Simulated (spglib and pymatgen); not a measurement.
A powder of ZnS is trigonal.

Simulated powder pattern, Cu Kα, λ = 1.54184 Å (kinematic, ideal powder, no thermal factors, no anomalous dispersion; the 18 strongest lines at most, above 1 %, up to 2θ = 90°):

```tsv
2θ (°)	I/Imax (%)
26.82	18
26.90	21
27.20	10
27.44	19
27.89	12
28.42	58
28.43	80
28.61	25
29.02	25
29.24	14
29.95	11
32.46	10
46.89	100
47.62	25
48.09	11
49.04	13
55.75	67
87.13	16
```

**Question.** Assign Miller indices and find the cell.

**Answer.** Centring R, a = b = 3.8749 Å, c = 169.5382 Å, α = β = 90.00°, γ = 120.00°. Lines: 26.82° (1 0 -1 7), 26.90° (0 1 -1 8), 27.20° (0 1 -1 11), 27.44° (1 0 -1 13), 27.89° (1 0 -1 16), 28.42° (1 0 -1 19), 28.43° (0 0 0 54), 28.61° (0 1 -1 20), 29.02° (1 0 -1 22), 29.24° (0 1 -1 23), 29.95° (0 1 -1 26), 32.46° (0 1 -1 35), 46.89° (1 1 -2 0), 47.62° (1 0 -1 73), 48.09° (0 1 -1 74), 49.04° (1 0 -1 76), 55.75° (1 1 -2 54), 87.13° (3 0 -3 0). The structure behind the pattern has space group R3m, hexagonal axes (No. 160); the lines alone need not fix it.

The structure is the DFT-relaxed one (GGA, GGA+U or r2SCAN) of Materials Project entry mp-1201158. By spglib and pymatgen, symprec 0.01 Å.
